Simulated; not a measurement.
## YPt and its competing phases

These are results of DFT PBE, scalar-relativistic, plane waves, PAW, not measurements. Settings: cutoff 420 eV, Γ-centred meshes spaced at most about 0.3 Å⁻¹, and about 0.25 Å⁻¹ or finer for metals (2π included), Gaussian smearing. No spin polarisation.

Energies over the elements count from the elements' standard structures at the same level, with no fitted energy shifts.

Temperature and zero-point effects are left out. These runs have no spin–orbit coupling, which can matter for Pt.

The competitors are the elements and 5 reference phases of this chemical system (from databases or known types: Y2Pt, Y3Pt, YPt, YPt2, YPt3), relaxed at the same level; other known phases may be missing.

The candidate was reached from: CoO type (I4/mmm), changed on relaxing.

```cif
data_structure
_symmetry_space_group_name_H-M 'Fm-3m'
_symmetry_Int_Tables_number 225
_cell_length_a 5.7682
_cell_length_b 5.7682
_cell_length_c 5.7682
_cell_angle_alpha 90.000
_cell_angle_beta 90.000
_cell_angle_gamma 90.000
_cell_volume 191.92
loop_
_atom_site_label
_atom_site_type_symbol
_atom_site_symmetry_multiplicity
_atom_site_Wyckoff_symbol
_atom_site_fract_x
_atom_site_fract_y
_atom_site_fract_z
_atom_site_occupancy
Y1 Y 4 b 0.50000 0.00000 0.00000 1
Pt1 Pt 4 a 0.00000 0.00000 0.00000 1
```

Task: Where does it stand against these competitors?

Result: Not the lowest form: another structure of the same formula lies lower. Its formation energy is -1.081 eV/atom. The lowest competing phase at this composition is this:

```
phase    space group             source  share of atoms  ΔE_f (eV/atom)
  YPt  Pnma (No. 62)  Materials Project          1.0000          -1.259
```

The candidate lies 178 meV/atom above this phase (177 meV/atom from unrounded values). The candidate matches no cell in the subsets of the Crystallography Open Database and the Materials Project at hand. It is metastable at best. Whether it is a true minimum wasn't tested by phonons. It has the rock salt type.
